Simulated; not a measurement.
Input:

GdMg3:
```
GdMg3
1.0
    0.00000     3.66774     3.66774
    3.66774     0.00000     3.66774
    3.66774     3.66774     0.00000
Gd Mg
1 3
Direct
  0.00000   0.00000   0.00000
  0.50000   0.50000   0.50000
  0.25000   0.25000   0.25000
  0.75000   0.75000   0.75000
```
The run is spin-polarised, in the one order tried: ferromagnetic.

This is the r²SCAN-relaxed structure.

Problem. All from plane-wave PAW r²SCAN, unless another level is named. Give the Bader charges.

Solution. Gd +0.53, Mg at (1/2, 1/2, 1/2) +1.07, the two Mg at the quarter positions -0.80 e each. In a metal the valence density between atoms is flat, so these charges depend strongly on where the Bader surfaces fall and are not oxidation states.

Space group Fm-3m. The workflow started from an entry of the Crystallography Open Database (COD). Its standing as an ambient phase is unchecked. Symmetry was held in the r²SCAN relaxation; whether a distortion lowers the energy is not shown. Magnetic state: ferromagnetic, the only order run, not a proven ground state. The cell computed holds one magnetic atom, so no antiferromagnetic order was within reach. Caveat: open 4f shells can settle in a state that is not the lowest. Other orbital occupations within this spin state were not tried. No Hubbard U is applied. Spin–orbit coupling is left out wherever it is not named.

Potentials: the later of the program's two PAW sets.
